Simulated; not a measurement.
Li2Se (anti-fluorite), relaxed with PBE (plane waves, PAW): a = 6.006 Å, b = 6.006 Å, c = 6.006 Å, α = 90.00°, β = 90.00°, γ = 90.00°.

```
Quantity        Value
--------------  -----
gap (eV)         2.98
ΔH_f (eV/atom)  -1.27
```

Question: The same phase is relaxed and computed with r²SCAN in the same code. What are the cell and these values now?

Answer: a = b = c = 5.985 Å, α = β = γ = 90.00°.

* **gap (eV)**: 3.48
* **ΔH_f (eV/atom)**: -1.43

All cells were relaxed under the symmetry of their starts (and spin orders); stability against distortions was not tested throughout. Spin–orbit coupling is left out wherever it is not named.

Potentials: the later of the program's two PAW sets.

The program is a plane-wave DFT code.

Formation energies count from the lowest solids of the elements computed at the same level, not from gases.
